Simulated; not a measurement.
CaTiO3 in space group R3c (No. 161; Ca on 6a, Ti on 6a, O on 18b) at seven volumes, DFT-PBEsol with PAW potentials, shape and atoms relaxed at each. One row is withheld.

| V (Å³/atom) | P (GPa) | gap on the k-mesh (eV) |
|---|---|---|
| 10.208 | 18.39 | 2.49 |
| 10.544 | 10.92 | 2.68 |
| 10.881 | 4.86 | 2.77 |
| 11.217 | 0.00 | 2.85 |
| 11.554 | -3.82 | 2.96 |
| 11.890 | -6.75 | 3.09 |
| 12.227 | ? | ? |

Q: Fit the shown pressures and predict the withheld one.

A: Third-order Birch–Murnaghan: P = (3/2)B₀(x^(7/2) − x^(5/2))[1 + (3/4)(B′ − 4)(x − 1)] with x = (V₀/V)^(2/3). Least squares on the six rows gives V₀ = 11.220 Å³/atom, B₀ = 142.3 GPa, B′ = 6.72. At V = 12.227, x = 0.9443 and P = -9.13 GPa. The run itself gave -8.96 GPa.

Q: Do the same for the gap.

A: A parabola in y = ln(V/V₀) gives E_g = 2.87 + (3.6)y + (-3)y² eV; at y = 0.0859 that is 3.16 eV. The run gave 3.20 eV.

The start of the workflow was typed in or built on a structure type; neither database checked (COD, Materials Project) lists it. COD files the formula under space group No. 11, 62, 65, 140, 221. Its standing as an ambient phase is unchecked. Symmetry was held in the PBEsol relaxation; its stability against distortions is not shown here. The workflow began spin-polarised and lost its moments.

Potentials: the earlier of the program's two PAW sets. The files were generated under PBE; for other functionals the program regenerates the frozen cores, and for LDA and PBEsol the local potential too.
